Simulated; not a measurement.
Relaxed hypothetical Be (diamond):

```yaml
crystal:
  lattice:
    - [0.00000, 4.89739, 4.89739]
    - [2.44869, 2.44869, 4.89739]
    - [2.44869, 2.44869, 0.00000]
  atoms:
    - { symbol: Be, position: [0.00000, 0.75000, 0.75000] }
    - { symbol: Be, position: [0.50000, 0.75000, 0.75000] }
    - { symbol: Be, position: [0.00000, 0.50000, 0.50000] }
    - { symbol: Be, position: [0.50000, 0.50000, 0.50000] }
```

A phonon eigenvector at X = (0.5, 0.5, 0.0) is frozen into this cell: atom i moves by Q times the vector below, so Q is the largest atomic displacement, in Å. The cell is held. It is one choice among 2 degenerate patterns. (q is in reciprocal vectors of the primitive cell; the cell shown is doubled to hold the pattern.)

```json
[
 {"atom": "Be1", "x": "0.929", "y": "0.371", "z": "0.000"},
 {"atom": "Be2", "x": "-0.929", "y": "-0.371", "z": "0.000"},
 {"atom": "Be3", "x": "0.371", "y": "0.929", "z": "0.000"},
 {"atom": "Be4", "x": "-0.371", "y": "-0.929", "z": "0.000"}
]
```

Computed with PBE (plane waves to 420 eV, PAW, scalar-relativistic). k mesh 16×16×16 (Γ-centred), Fermi-Dirac smearing 0.05 eV. The energy includes the smearing's −TS. With partly filled bands, energies and forces of such displacements shift with the k mesh and the smearing. Be was placed on the diamond prototype; in this space group it isn't among the measured cells at hand, so it is a hypothetical phase, unless it forms under other conditions; the measured ambient cells at hand have space group No. 194. Be was relaxed with its symmetry unable to fall. The zero of ΔE is the undisplaced structure. The last digit holds for this mesh only.

```csv
Q (Å),ΔE (meV/cell)
-0.660,-2133.7
-0.550,-1822.7
-0.440,-1414.1
-0.330,-942.5
-0.220,withheld
-0.110,-133.4
0.000,0.0
0.110,-133.4
0.220,withheld
0.330,-942.5
0.440,-1414.1
0.550,-1822.7
0.660,-2133.7
```

### Question
Fit an even polynomial form (powers 2, 4, 6) to the given rows and predict ΔE at Q = 0.220.

### Answer
Least squares on the 11 given rows: ΔE = (-10610)·Q² + (19970)·Q⁴ + (-15730)·Q⁶, in meV/cell with Q in Å; root-mean-square residual 4.95 meV/cell. At 0.220 the fit gives -468.5 meV/cell; the calculation gives -481.8 meV/cell, so the interpolation is off by 13.3 (+2.8 %). The quadratic term alone would give -513.5 meV/cell: it is negative, as the undisplaced cell is unstable along this move.

(A displaced cell: forces are minus the slopes of the energy, force constants its curvatures, and phonons follow from these.)
